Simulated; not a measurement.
Q: Each is relaxed and computed with r²SCAN (plane waves, PAW). Which is the only metal?
(A) SrCl2, fluorite
(B) ZrSi2, fluorite
(C) SiO2, R-3m (Si on 3a, O on 6c)
(D) SiC, Pm-3n (Si on 6c, C on 6d)

A: B, ZrSi2, fluorite. ZrSi2: metal; SiC: gap 2.10 eV (indirect); SiO2: gap 7.33 eV (indirect); SrCl2: gap 5.94 eV (indirect). Constructed cells (a structure type filled with these elements, in neither database checked): ZrSi2, fluorite. Typed or built starts, not in the databases checked: SiC, Pm-3n (Si on 6c, C on 6d). Not the usual ambient phase: SiC, Pm-3n (Si on 6c, C on 6d); SiO2, R-3m (Si on 3a, O on 6c). Weakly bound layers, chains or molecules computed without a dispersion correction, so cells and soft constants are ill determined: SiO2, R-3m (Si on 3a, O on 6c). Unstable at this level: ZrSi2, fluorite. All cells were relaxed under the symmetry of their starts (and spin orders); stability against distortions was not tested throughout. Rows with no word on spin ran without spin polarisation. Scalar-relativistic: spin–orbit coupling is off unless named, which matters more the heavier the elements.

Potentials: the later of the program's two PAW sets.
